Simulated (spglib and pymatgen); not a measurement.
# Be$_{2}$C: a form to analyse

A powder of Be₂C is cubic.

Simulated powder pattern, Cu Kα, λ = 1.54184 Å (kinematic, ideal powder, no thermal factors, no anomalous dispersion; the 18 strongest lines at most, above 1 %, up to 2θ = 90°):

| 2θ (°) | I/Imax (%) |
|---|---|
| 35.97 | 87 |
| 41.78 | 1.5 |
| 60.56 | 100 |
| 72.49 | 18 |
| 76.27 | 1.6 |

Question: What lattice and cell parameters give these lines?

Answer: With 1/d² = (h² + k² + l²)/a², the values of sin²θ stand in the ratios 3 : 4 : 8 : 11 : 12. Centring F, a = b = c = 4.3245 Å, α = β = γ = 90.00°. Lines: 35.97° (111), 41.78° (200), 60.56° (220), 72.49° (311), 76.27° (222). The structure behind the pattern has space group Fm-3m (No. 225); the lines alone need not fix it.

Structure: Materials Project mp-1569, relaxed with DFT. By spglib and pymatgen, symprec 0.01 Å.
